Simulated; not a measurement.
Starting cell, MoS₂ (3R-MoS2 type, space group R3m):

```yaml
crystal:
  lattice:
    - [1.57661, 0.91026, 5.99789]
    - [-1.57661, 0.91026, 5.99789]
    - [0.00000, -1.82051, 5.99789]
  atoms:
    - { symbol: Mo, position: [0.00002, 0.00002, 0.00002] }
    - { symbol: S, position: [0.75353, 0.75353, 0.75353] }
    - { symbol: S, position: [0.57975, 0.57975, 0.57975] }
```

In this cell atom 1 (Mo, nearest neighbour S at 2.399 Å; its periodic images, 3.15 Å or more away, move with it) is moved by s along Cartesian [111], unit vector (0.577, 0.577, 0.577); all other atoms and the cell stay fixed.

Computed with PBE-D3(BJ) (plane waves to 420 eV, PAW, scalar-relativistic). k mesh 10×10×10 (Γ-centred), Fermi-Dirac smearing 0.05 eV. Energies are smeared free energies. Stress and pressure are positive under compression. F⊥ is the part of the force across the line. MoS2 is run without spin polarisation. MoS2 was relaxed with its symmetry unable to fall. The PAW data are the program's earlier set. This is one of several known forms of MoS2; the measured ambient cells at hand have space group No. 194. ΔE is measured from the undisplaced structure.

```
s (Å)   P (GPa)  |F⊥| (eV/Å)  ΔE (meV/cell)
------  -------  -----------  -------------
-0.240     4.25        1.287            675
-0.192     2.74        0.990            433
-0.144     1.55        0.717            244
-0.096      [?]        0.464            109
-0.048     0.18        0.227             27
0.000      0.00        0.000              0
0.048      0.18        0.221             27
0.096       [?]        0.442            110
0.144      1.62        0.666            248
0.192      2.91        0.901            [?]
0.240      4.59        1.152            697
```

Question: What belongs in the gaps?

Answer: 
- -0.096, P (GPa): 0.70
- 0.096, P (GPa): 0.72
- 0.192, ΔE (meV/cell): 443

(A displaced cell: forces are minus the slopes of the energy, force constants its curvatures, and phonons follow from these.)
